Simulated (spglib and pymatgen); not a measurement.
Here is the system:

```
CdI2
1.0
    4.28231     0.00000     0.00000
   -2.14115     3.70859     0.00000
    0.00000     0.00000    42.94382
Cd I
6 12
Direct
  0.00000   0.00000   0.33330
  0.00000   0.00000   0.66670
  0.33333   0.66667   0.16660
  0.66667   0.33333   0.83340
  0.00000   0.00000   0.50000
  0.00000   0.00000   0.00000
  0.33333   0.66667   0.87350
  0.66667   0.33333   0.12650
  0.66667   0.33333   0.95990
  0.33333   0.66667   0.04010
  0.66667   0.33333   0.45990
  0.33333   0.66667   0.54010
  0.00000   0.00000   0.20680
  0.00000   0.00000   0.79320
  0.33333   0.66667   0.37350
  0.66667   0.33333   0.62650
  0.33333   0.66667   0.70680
  0.66667   0.33333   0.29320
```

Question: Reduce this cell to its standard setting and name the space group.

Answer: Trigonal, point group -3m, Pearson symbol hP18; the primitive cell holds 18 atoms. Sites, in one of the equivalent choices of origin:

Space group P-3m1 (No. 164); a = b = 4.2823 Å, c = 42.9438 Å, α = β = 90.00°, γ = 120.00°

```tsv
atom	site	symmetry	x	y	z
Cd	2c	3m.	0.0000	0.0000	0.3333
Cd	2d	3m.	0.3333	0.6667	0.1666
Cd	1b	-3m.	0.0000	0.0000	0.5000
Cd	1a	-3m.	0.0000	0.0000	0.0000
I	2d	3m.	0.6667	0.3333	0.1265
I	2d	3m.	0.3333	0.6667	0.0401
I	2d	3m.	0.6667	0.3333	0.4599
I	2c	3m.	0.0000	0.0000	0.2068
I	2d	3m.	0.3333	0.6667	0.3735
I	2d	3m.	0.6667	0.3333	0.2932
```

The structure is the DFT-relaxed one (GGA, GGA+U or r2SCAN) of Materials Project entry mp-567483. (spglib and pymatgen; tolerance 0.01 Å.)
